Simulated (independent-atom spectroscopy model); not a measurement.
# Angle-resolved photoemission from 1.3 nm Fe on Si

Simulated: angle-resolved photoelectron peak ratio of a uniform film on a substrate, with effective attenuation lengths from TPP-2M inelastic mean free paths (nominal band gaps) corrected for elastic scattering by the single-scattering albedo, Dirac-Hartree-Slater cross sections, magic-angle geometry in the dipole approximation. Angles are from the surface normal. Film Fe (7.29 g/cm³) on Si (2.33 g/cm³), photon energy 5414.7 eV, peaks Fe 2s (film) and Si 1s (substrate).

Attenuation lengths: 5.12 nm for the film peak in the film, 4.12 nm for the substrate peak in the film and 6.42 nm in the substrate.

The ratio is R = R∞·[1 − exp(−d/(L_f cos θ))]/exp(−d/(L_s cos θ)), with L_f and L_s the first two lengths and R∞ = 0.6648 the ratio of the bulk signals, which holds the third.

| emission angle (°) | film/substrate ratio |
| --- | --- |
| 0 | 0.204 |
| 10 | 0.208 |
| 20 | 0.220 |
| 30 | 0.243 |
| 40 | 0.283 |
| 45 | 0.313 |
| 50 | 0.354 |
| 55 | 0.412 |
